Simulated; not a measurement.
BeSe:
```yaml
crystal:
  lattice:
    - [3.61512, 0.00000, 0.00000]
    - [-1.80756, 3.13079, 0.00000]
    - [0.00000, 0.00000, 5.96395]
  atoms:
    - { symbol: Be, position: [0.33333, 0.66667, 0.99936] }
    - { symbol: Se, position: [0.66667, 0.33333, 0.12564] }
    - { symbol: Be, position: [0.66667, 0.33333, 0.49936] }
    - { symbol: Se, position: [0.33333, 0.66667, 0.62564] }
```

Relaxed with PBEsol. Special points in fractions of this cell's reciprocal vectors: Γ (0.000, 0.000, 0.000); M (0.500, 0.000, 0.000); K (0.333, 0.333, 0.000); A (0.000, 0.000, 0.500); L (0.500, 0.000, 0.500); H (0.333, 0.333, 0.500).

Question: List the band energies nearest the valence-band maximum at these points for PBEsol with spin–orbit coupling in a plane-wave PAW code.

Answer: In eV from the valence-band maximum; about four levels below and three above (degenerate sets whole), none deeper than 8.9 eV; points with the same levels are listed once.

```json
[
 {"k": "Γ", "below": "-0.11 -0.11 0.00 0.00", "above": "3.83 3.83 4.06 4.06"},
 {"k": "M", "below": "-2.57 -2.57 -1.32 -1.32", "above": "3.10 3.10 4.52 4.52"},
 {"k": "K", "below": "-3.23 -3.18 -3.10 -3.10", "above": "2.94 2.94 7.57"},
 {"k": "A", "below": "-0.69 -0.69 -0.69 -0.69", "above": "4.22 4.22 4.22 4.22"},
 {"k": "L", "below": "-2.14 -2.14 -2.14 -2.14", "above": "3.17 3.17 3.17 3.17"},
 {"k": "H", "below": "-1.88 -1.88 -1.82 -1.82", "above": "4.35 4.35 4.35 4.35"}
]
```

Space group P6_3mc (wurtzite). The start of the workflow was typed in or built on a structure type; neither database checked (COD, Materials Project) lists it. COD files the formula under space group No. 216, so this cell is another polymorph or a model. Its standing as an ambient phase is unchecked. The cell was relaxed with PBEsol under the symmetry of its start; of distortions, only those at the zone centre were tested.

Potentials: the earlier of the program's two PAW sets. The files were generated under PBE; for other functionals the program regenerates the frozen cores, and for LDA and PBEsol the local potential too.
